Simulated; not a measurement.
TiO2:
```
CELL_PARAMETERS angstrom
      4.78107     0.00000     0.00000
      0.00000     4.86155     0.00000
     -0.87474     0.00000     4.92557
ATOMIC_POSITIONS crystal
  Ti 0.27862 0.44497 0.71365
  Ti 0.72138 0.55503 0.28635
  Ti 0.72138 0.94497 0.78635
  Ti 0.27862 0.05503 0.21365
  O  0.44384 0.74141 0.96931
  O  0.55616 0.25859 0.03069
  O  0.55616 0.24141 0.53069
  O  0.44384 0.75859 0.46931
  O  0.06517 0.32783 0.34676
  O  0.93483 0.67217 0.65324
  O  0.93483 0.82783 0.15324
  O  0.06517 0.17217 0.84676
```

This is the PBEsol-relaxed structure. Tensor components refer to the Cartesian frame of this cell.

Question: All from plane-wave PAW PBEsol, unless another level is named. Estimate the Poisson's ratio.

Answer: 0.28.

Question: And the elastic constants (relaxed ions, GPa)?

Answer: C11 = 353, C22 = 406, C33 = 309, C12 = 143, C13 = 84.5, C23 = 141, C44 = 69.5, C55 = 101, C66 = 132, C15 = 56.6, C25 = 3.9, C35 = -10.8, C46 = 0.5.

Question: And the highest zone-centre frequency (without LO–TO term)?

Answer: 780 cm^-1.

Space group P2_1/c. The first step of the workflow began from a Materials Project structure, measured or hypothetical; the Crystallography Open Database files this formula in space group No. 14, but the cells were not matched. It is not the phase usual at ambient conditions (space group No. 61, 136, 141). The PBEsol relaxation kept the symmetry of its start; its stability against distortions is not shown here. The run is not spin-polarised.

Potentials: the earlier of the program's two PAW sets. The files were generated under PBE; for other functionals the program regenerates the frozen cores, and for LDA and PBEsol the local potential too.
